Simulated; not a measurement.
MgTe:
```yaml
crystal:
  lattice:
    - [4.17903, 0.00000, 0.00000]
    - [-2.08951, 3.61914, 0.00000]
    - [0.00000, 0.00000, 6.81447]
  atoms:
    - { symbol: Mg, position: [0.00000, 0.00000, 0.50000] }
    - { symbol: Mg, position: [0.00000, 0.00000, 0.00000] }
    - { symbol: Te, position: [0.33333, 0.66667, 0.25000] }
    - { symbol: Te, position: [0.66667, 0.33333, 0.75000] }
```

Relaxed with PBEsol. Special points in fractions of this cell's reciprocal vectors: Γ (0.000, 0.000, 0.000); M (0.500, 0.000, 0.000); K (0.333, 0.333, 0.000); A (0.000, 0.000, 0.500); L (0.500, 0.000, 0.500); H (0.333, 0.333, 0.500).

List the band energies nearest the valence-band maximum at these points for plane-wave PAW PBEsol.

In eV from the valence-band maximum; about four levels below and three above (degenerate sets whole), none deeper than 8.9 eV; points with the same levels are listed once.

```json
[
 {"k": "Γ", "below": "-0.59 -0.59 -0.14 -0.14 0.00", "above": "1.96 2.94 5.07"},
 {"k": "M", "below": "-2.99 -1.97 -1.93 -0.60", "above": "2.21 2.47 3.25"},
 {"k": "K", "below": "-2.92 -2.92 -2.87 -2.25 -2.25", "above": "0.84 5.82 6.13 6.13"},
 {"k": "A", "below": "-0.36 -0.36 -0.36 -0.36", "above": "3.00 3.00 5.01 5.01 5.01 5.01"},
 {"k": "L", "below": "-1.54 -1.54 -1.38 -1.38", "above": "2.11 2.11 3.56 3.56"},
 {"k": "H", "below": "-3.73 -3.73 -0.73 -0.73", "above": "3.39 3.39 3.42 3.42"}
]
```

Space group P6_3/mmc (NiAs type). The first step of the workflow began from a Materials Project structure, measured or hypothetical; the Crystallography Open Database copy checked does not list it. COD files the formula under space group No. 186. Its standing as an ambient phase is unchecked. The PBEsol relaxation kept the symmetry of its start; whether a distortion lowers the energy is not shown. Spin–orbit coupling is left out wherever it is not named.

Potentials: the later of the program's two PAW sets.
